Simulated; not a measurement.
**Two-dimensional Ti2FHN, first-principles data**

Ti2FHN:
```xyz
5
Lattice="3.0051 0.0000 0.0000 -1.5025 2.6025 0.0000 0.0000 0.0000 35.0000" Properties=species:S:1:pos:R:3 pbc="T T F"
H      0.0000     0.0000    15.2894
Ti     0.0000     1.7350    16.2817
N      1.5025     0.8675    17.3950
Ti     0.0000     0.0000    18.4711
F      0.0000     1.7350    19.7106
```
Free-standing layer in the xy plane with vacuum along z and no interaction between images.

Method: plane-wave PAW r²SCAN+D4. Lattice and atoms are relaxed at this level; other levels are named.

**Structure**

```yaml
In-plane lattice: a = 3.005 Å
distance_between_the_outermost_nuclei: 4.42 Å
```

**Electronic structure**

```yaml
electronic_character: metallic
work_function: 4.22 from the upper, 3.97 eV from the lower vacuum level
step_of_the_vacuum_level_across_the_layer: 0.25 eV
```

**Charges**

```yaml
bader_charges: H -0.69, Ti +1.61 to +1.78, N -1.91, F -0.79 e
```

Space group P3m1 (Janus MXene-type). The layer was typed in or built on a layer type; whether it exists free-standing was not checked. The r²SCAN+D4 relaxation kept the symmetry of its start; whether a distortion lowers the energy is not shown. The workflow began spin-polarised and lost its moments. The compound may be a true metal, but semilocal functionals without U, or a wrong spin order, can also close a gap.

Potentials: the later of the program's two PAW sets.
